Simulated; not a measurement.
# AcP, relaxed from a CuPt-type start to space group Fm-3m (read at 0.02 Å)

Level of theory: DFT, PBEsol, scalar-relativistic, no spin polarisation; plane waves to 600 eV with PAW datasets, Γ-centred 8×8×8 mesh, 0.05 eV Gaussian smearing; PAW files: the program's generated set soft_2.

```cif
data_structure
_symmetry_space_group_name_H-M 'P 1'
_symmetry_Int_Tables_number 1
_cell_length_a 4.3984
_cell_length_b 4.3984
_cell_length_c 4.3984
_cell_angle_alpha 60.055
_cell_angle_beta 60.055
_cell_angle_gamma 60.055
_cell_volume 60.25
loop_
_atom_site_label
_atom_site_type_symbol
_atom_site_fract_x
_atom_site_fract_y
_atom_site_fract_z
_atom_site_occupancy
Ac1 Ac 0.50000 0.50000 0.50000 1
P1 P 0.00000 0.00000 0.00000 1
```

This is a trial structure made by placing the elements on a prototype's sites, so it needn't be the stable form.

Cell and atoms are those of this level's equilibrium.

```yaml
Space_group: Fm-3m (No. 225) at a tolerance of 0.01 Å
Volume: 30.12 Å³/atom
f_electrons_orthogonalised_atomic_orbitals: Ac 0.44
Bulk_modulus_Birch–Murnaghan: 71 GPa
Pressure_derivative_B0′: 4.2
```

(1) Estimate the formation energy from the elements (0 K, uncorrected) at this level of theory (PBEsol).

(2) What does PBEsol give for the band gap?

Answers:

(1) -1.46 eV/atom.

(2) zero (semimetal).

Formal charges Ac³⁺, P³⁻ balance and leave closed shells on every ion, yet the run finds no gap: the anions' valence bands overlap the cations' empty bands by 0.1 eV on the mesh. Semilocal functionals make gaps too small, by up to about 1 eV in such compounds, so the real crystal may have a narrow gap or be a semimetal.

No spin–orbit coupling, a notable omission for heavy elements.

Wall-clock times with 2 atoms in the input, where recorded: PBEsol fixed-volume relaxation (4 runs), 5.2 to 5.8 s each; PBEsol single point, 7.5 s. They ran on 4 threads (processor not recorded). This isn't a like-for-like benchmark. The program was a development build.
